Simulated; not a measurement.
A starting guess for LaB:

```xyz
2
Lattice="0.0000 2.7250 2.7250 2.7250 0.0000 2.7250 2.7250 2.7250 0.0000" Properties=species:S:1:pos:R:3 pbc="T T T"
La     0.0000     0.0000     0.0000
B      2.7250     2.7250     2.7250
```

### Question
What pressure does PBE (plane waves, PAW) find here?

### Answer
7.3 GPa.

### Question
Cell and atoms are relaxed under the start's symmetry. What changes?

### Answer
The volume grows by 12.5 % and the energy changes by -53 meV/atom; space group Fm-3m. Structure at the end of this first relaxation, on a coarse k-mesh:
```xyz
2
Lattice="0.0000 2.8339 2.8339 2.8339 0.0000 2.8339 2.8339 2.8339 0.0000" Properties=species:S:1:pos:R:3 pbc="T T T"
La     0.0000     0.0000     0.0000
B      2.8339     2.8339     2.8339
```

The start of the workflow was typed in or built on a structure type; neither database checked (COD, Materials Project) lists it. It is a hypothetical rock-salt cell. The cell was relaxed with PBE under the symmetry of its start; whether a distortion lowers the energy is not shown. The run was not spin-polarised, so a magnetic state was not tried. Scalar-relativistic: spin–orbit coupling is off unless named, which matters more the heavier the elements.

Potentials: the earlier of the program's two PAW sets.
